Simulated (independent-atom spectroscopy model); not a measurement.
**X-ray reflectivity of TiSi₂ / LiF / Ni / Al₂O₃**

Calculated: specular X-ray reflectivity by Parratt recursion with Névot-Croce roughness and Henke factors; no beam divergence or background; θ is the grazing angle of incidence, not 2θ. Photon energy 8047.8 eV; layers from the top.

```csv
layer,density (g/cm³),thickness (nm),roughness of its top (nm)
TiSi₂,4,21.4,0.91
LiF,2.62,5.45,0.27
Ni,8.36,2.47,0.82
Al₂O₃,3.95,substrate,0.82
```

(θ (°), log₁₀ R): (0.080, -0.01), (0.110, -0.02), (0.140, -0.02), (0.170, -0.03), (0.200, -0.04), (0.230, -0.06), (0.260, -0.10), (0.290, -0.60), (0.320, -0.54), (0.350, -0.90), (0.380, -3.29), (0.410, -1.19), (0.440, -1.04), (0.470, -1.32), (0.500, -2.08), (0.530, -1.88), (0.560, -1.53), (0.590, -1.58), (0.620, -1.96), (0.650, -2.64), (0.680, -2.38), (0.710, -2.13), (0.740, -2.23), (0.770, -2.71), (0.800, -3.58), (0.830, -2.95), (0.860, -2.72), (0.890, -2.87), (0.920, -3.43), (0.950, -3.66), (0.980, -3.12), (1.010, -2.97), (1.040, -3.11), (1.070, -3.48), (1.100, -3.67), (1.130, -3.41), (1.160, -3.29), (1.190, -3.38), (1.220, -3.68), (1.250, -4.08), (1.280, -4.11), (1.310, -3.96), (1.340, -4.00), (1.370, -4.27), (1.400, -4.83), (1.430, -5.93), (1.460, -5.66), (1.490, -5.47), (1.520, -5.61), (1.550, -5.50), (1.580, -5.26), (1.610, -5.20), (1.640, -5.37), (1.670, -5.68), (1.700, -5.66), (1.730, -5.38), (1.760, -5.24), (1.790, -5.25), (1.820, -5.38), (1.850, -5.58)

The reflectivity stays below one half from 0.29° on. Away from its ends the grid shows 11 minima deeper than 0.02 in log₁₀ R, and log₁₀ R is -5.6 at 1.85°.
